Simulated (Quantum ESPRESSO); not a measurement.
```xyz
4
Lattice="3.1152 0.0000 0.0000 -1.5576 2.6978 0.0000 0.0000 0.0000 5.1241" Properties=species:S:1:pos:R:3 pbc="T T T"
N      1.5576     0.8993     0.5828
N      0.0000     0.0000     3.2209
Al     0.0000     0.0000     5.1155
Ga     1.5576     0.8993     2.5402
```

The PBEsol cell relaxed from Materials Project entry mp-1228894 was given a biaxial strain of -1 % along x and y, z relaxed, and the atoms were relaxed again.

Q: What does PBE (stringent potentials; Quantum ESPRESSO, PseudoDojo norm-conserving, 114 Ry, scalar-relativistic) give for the electronic structure near the Fermi level?

A: The PBE gap is direct, 2.94 eV at Γ. Spin-orbit splittings are left out.

The structure is a Materials Project entry; no match was found in the copy of COD used, and its stability was not checked.
